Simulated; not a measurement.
The relaxed structure here is a generated cell of W2C: the first start was made by placing the elements on the sites of a structure type, and the end was not matched to a known phase here, so it may be hypothetical.

The end point of a relaxation of W₂C. Space group Pbcm (No. 57). All values below come from PBEsol (plane waves to 420 eV, PAW, scalar-relativistic).

```cif
data_C4W8
_chemical_formula_sum 'W8 C4'
_space_group_name_H-M_alt 'Pbcm'
_space_group_IT_number 57
_space_group_name_Hall '-P 2c 2b'
_cell_length_a 4.86896
_cell_length_b 5.39972
_cell_length_c 5.58230
_cell_angle_alpha 90.000
_cell_angle_beta 90.000
_cell_angle_gamma 90.000
loop_
_space_group_symop_operation_xyz
  'x, y, z'
  '-x, -y, -z'
  '-x, -y, z+1/2'
  'x, y, -z+1/2'
  'x, -y+1/2, -z'
  '-x, y+1/2, z'
  '-x, y+1/2, -z+1/2'
  'x, -y+1/2, z+1/2'
loop_
_atom_site_label
_atom_site_type_symbol
_atom_site_symmetry_multiplicity
_atom_site_Wyckoff_symbol
_atom_site_fract_x
_atom_site_fract_y
_atom_site_fract_z
_atom_site_occupancy
W1 W 4 c 0.07584 0.75000 0.00000 1
W2 W 4 d 0.43241 0.37030 0.25000 1
C1 C 4 d 0.16965 0.04664 0.25000 1
```

| Property | Value |
|---|---|
| Volume per atom | 12.23 Å³ |
| Band gap | zero (metallic) |
| Density of states at the Fermi level | about 0.35 states/eV/atom (0.05 eV Fermi–Dirac broadening, 10×9×9 k-mesh) |
| Shortest distances | C–W 2.14 Å; W–W 2.78 Å; C–C 3.17 Å |
| k-mesh | 10×9×9 |

Band energies at high-symmetry points (eV from the Fermi level; labels of this space group; no spin-orbit coupling), from −5 eV up to 2.0 eV:

```tsv
point	energies
Γ	-4.78 -4.75 -4.39 -3.97 -3.96 -3.56 -2.87 -2.46 -2.35 -2.19 -1.98 -1.61 -1.26 -1.19 -1.06 -0.90 -0.82 -0.80 0.38 0.52 0.85 1.32 1.59 1.76
X	-4.21 -4.17 -4.07 -3.93 -3.84 -3.78 -3.52 -3.27 -3.09 -2.36 -2.17 -2.05 -1.81 -0.82 -0.73 -0.69 -0.54 -0.53 -0.50 -0.34 0.22 0.37 0.77 0.80 1.05 1.33 1.59
S	-4.93 -4.93 -4.84 -4.84 -4.17 -4.17 -3.18 -3.18 -2.85 -2.85 -2.47 -2.47 -1.66 -1.66 -1.22 -1.22 -1.07 -1.07 -0.97 -0.97 0.48 0.48 1.19 1.19 1.37 1.37
Y	-4.44 -4.44 -4.29 -4.29 -3.36 -3.36 -2.52 -2.52 -2.17 -2.17 -2.04 -2.04 -1.39 -1.39 -1.28 -1.28 -0.57 -0.57 0.10 0.10 1.25 1.25 1.91 1.91
Z	-4.91 -4.91 -4.89 -4.89 -4.14 -4.14 -3.10 -3.10 -2.60 -2.60 -2.18 -2.18 -2.05 -2.05 -1.32 -1.32 -1.09 -1.09 -0.33 -0.33 0.53 0.53 0.77 0.77 1.69 1.69 1.76 1.76
U	-4.75 -4.75 -4.51 -4.51 -3.84 -3.84 -3.76 -3.76 -3.01 -3.01 -2.68 -2.68 -1.86 -1.86 -1.24 -1.24 -0.68 -0.68 -0.36 -0.36 0.56 0.56 0.85 0.85 1.49 1.49 1.97 1.97
R	-3.76 -3.76 -3.76 -3.76 -2.70 -2.70 -2.70 -2.70 -2.05 -2.05 -2.05 -2.05 -0.78 -0.78 -0.78 -0.78 1.33 1.33 1.33 1.33
T	-3.27 -3.27 -3.27 -3.27 -2.69 -2.69 -2.69 -2.69 -2.36 -2.36 -2.36 -2.36 -0.58 -0.58 -0.58 -0.58 1.04 1.04 1.04 1.04 1.68 1.68 1.68 1.68
```

No spin polarisation in the result.

The run could not lose the symmetry of its start, so the end can be a saddle point.

It was reached from a disturbed copy of a P4/nmm (No. 129) cell, against which it lies -0.76 eV/atom.
